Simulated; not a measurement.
The relaxed structure here is a generated cell of TaN: the first start was made by a random draw of sites in a space group, and the end was not matched to a known phase here, so it may be hypothetical. Known forms of TaN include space group No. 225.

One stationary structure of TaN. Space group P4/mmm (No. 123). Level of theory: PBEsol (plane waves to 420 eV, PAW, scalar-relativistic).

```xyz
4
Lattice="3.3702 0.0000 0.0000 0.0000 3.3702 0.0000 0.0000 0.0000 5.3042" Properties=species:S:1:pos:R:3 pbc="T T T"
N      0.0000     1.6851     2.6521
N      1.6851     0.0000     2.6521
Ta     1.6851     1.6851     1.4176
Ta     1.6851     1.6851     3.8866
```

| Item | Value |
|---|---|
| Volume per atom | 15.06 Å³ |
| Density | 10.75 g/cm³ |
| Band gap | zero (metallic) |
| Density of states at the Fermi level | about 0.56 states/eV/atom (0.05 eV Fermi–Dirac broadening, 14×14×9 k-mesh) |
| Shortest distances | N–Ta 2.09 Å; N–N 2.38 Å; Ta–Ta 2.47 Å |
| k-mesh | 14×14×9 |

Band energies at high-symmetry points (eV from the Fermi level; labels of this space group; no spin-orbit coupling), from −5 eV up to 1.4 eV:

```json
[
 {"point": "Γ", "energies": "-3.63 -2.73 -0.54 -0.54"},
 {"point": "X", "energies": "-3.92 -3.75 -2.49 -2.08 -1.51 0.10 1.36"},
 {"point": "M", "energies": "-3.66 -3.66 -2.73 -1.03 -1.03 -0.87 -0.59"},
 {"point": "Z", "energies": "-1.72 -1.60 -0.40 -0.40"},
 {"point": "R", "energies": "-3.98 -3.69 -2.32 -1.80 -0.24 0.52 0.92"},
 {"point": "A", "energies": "-3.75 -3.75 -2.71 -1.80 -0.42 -0.42 0.81"}
]
```

No spin polarisation in the result.

The run could not lose the symmetry of its start: the end is stationary, and may be a saddle point rather than a minimum.
